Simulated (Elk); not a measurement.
## Compton profiles of ThGe (Fm-3m)

```yaml
crystal:
  lattice:
    - [0.00000, 3.02300, 3.02300]
    - [3.02300, 0.00000, 3.02300]
    - [3.02300, 3.02300, 0.00000]
  atoms:
    - { symbol: Th, position: [0.50000, 0.50000, 0.50000] }
    - { symbol: Ge, position: [0.00000, 0.00000, 0.00000] }
```

The conventional cell has a = 6.046 Å, b = 6.046 Å, c = 6.046 Å, α = 90.00°, β = 90.00°, γ = 90.00°. Around Th (atom 1) lie 6 Ge at 3.02 Å. Around Ge (atom 2) lie 6 Th at 3.02 Å.

Computed, not measured; unless marked otherwise by LDA, all-electron APW+lo in Elk 11.2.3 with local patches, scalar-relativistic. k mesh 8×8×8, Fermi-Dirac smearing of 0.027 eV, RKmax 7.5. Cell and positions are as listed in the database, not relaxed. This phase needn't be the one found at ambient conditions.

The momentum density of the 36 electrons in bands (cores left out) is summed up to 8 bohr⁻¹ and integrated over planes: J(p) = ∬ ρ(p) d²p⊥, in electrons a cell per bohr⁻¹, impulse approximation, no correlation correction.

Problem. What are the directional profiles (Cartesian directions)?

Solution. 

```json
{"p (bohr⁻¹)": "0.00", "J[100]": "12.020", "J[110]": "11.663", "J[111]": "11.621"}
{"p (bohr⁻¹)": "0.25", "J[100]": "11.582", "J[110]": "11.415", "J[111]": "11.341"}
{"p (bohr⁻¹)": "0.50", "J[100]": "9.872", "J[110]": "9.967", "J[111]": "10.153"}
{"p (bohr⁻¹)": "0.75", "J[100]": "7.070", "J[110]": "7.578", "J[111]": "7.634"}
{"p (bohr⁻¹)": "1.00", "J[100]": "5.534", "J[110]": "5.163", "J[111]": "5.030"}
{"p (bohr⁻¹)": "1.25", "J[100]": "3.766", "J[110]": "3.810", "J[111]": "3.857"}
{"p (bohr⁻¹)": "1.50", "J[100]": "3.271", "J[110]": "3.244", "J[111]": "3.240"}
{"p (bohr⁻¹)": "1.75", "J[100]": "2.867", "J[110]": "2.894", "J[111]": "2.888"}
{"p (bohr⁻¹)": "2.00", "J[100]": "2.613", "J[110]": "2.608", "J[111]": "2.610"}
{"p (bohr⁻¹)": "2.25", "J[100]": "2.368", "J[110]": "2.353", "J[111]": "2.352"}
{"p (bohr⁻¹)": "2.50", "J[100]": "2.073", "J[110]": "2.094", "J[111]": "2.086"}
{"p (bohr⁻¹)": "2.75", "J[100]": "1.813", "J[110]": "1.802", "J[111]": "1.807"}
{"p (bohr⁻¹)": "3.00", "J[100]": "1.547", "J[110]": "1.525", "J[111]": "1.532"}
{"p (bohr⁻¹)": "3.25", "J[100]": "1.277", "J[110]": "1.281", "J[111]": "1.274"}
{"p (bohr⁻¹)": "3.50", "J[100]": "1.026", "J[110]": "1.037", "J[111]": "1.040"}
{"p (bohr⁻¹)": "3.75", "J[100]": "0.830", "J[110]": "0.835", "J[111]": "0.839"}
{"p (bohr⁻¹)": "4.00", "J[100]": "0.677", "J[110]": "0.675", "J[111]": "0.671"}
```

Problem. How many electrons have |p| along the first direction under 4 bohr⁻¹?

Solution. Twice the area under J[100] is 31.93 (the cutoff trims the planes, and the coarse grid in p adds an error of a per cent or so) of 36; the rest lies at higher momentum, in the tails that orthogonality to the cores and any tightly bound shells give, or beyond the cutoff.

Limits of these numbers: no spin-orbit coupling on heavy atoms; this read-out of Elk was held against a second program or published values on a few crystals only; momentum cutoff trims the tails of tight shells; anisotropy of a metal carries mesh noise.

Timing: a run of the Elk calculation behind this (2 atoms in its input, one SCF iteration) needed 2.8 min (wall time) on one thread of Arm Neoverse N1. Command: `OMP_NUM_THREADS=1 elk`. The host was shared with other jobs.
